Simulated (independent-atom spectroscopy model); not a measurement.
Ga₂Cu: electron backscattering and penetration

Material: Ga₂Cu, density 7.208 g/cm³ (from a cell in the Crystallography Open Database). Monte Carlo simulation with 6000 electron tracks, free-atom Dirac elastic cross sections and the Joy-Luo stopping power; no straggling, secondaries or channelling.

Input settings:

```yaml
task: "sem"
elements: ["Ga", "Cu"]
counts: [2, 1]
density: 7.208   # g/cm^3
beam_energy: [3, 30, 50]   # keV
tilt: 0   # deg
```

Beam tilt 0° from the normal.

| beam (keV) | backscatter coefficient | mean exit energy / beam energy | depth holding 99 % of tracks (nm) | median deposition depth (nm) | radius holding 90 % of exits (nm) |
| --- | --- | --- | --- | --- | --- |
| 3 | 0.31 | 0.70 | 65 | 20 | 32 |
| 30 | 0.30 | 0.69 | 2500 | 790 | 1500 |
| 50 | 0.31 | 0.68 | 6000 | 1900 | 3500 |

Run: 2.5 s of CPU time on 1 thread of Intel(R) Xeon(R) Processor @ 2.60GHz (shared host), peak memory 0.87 GiB.
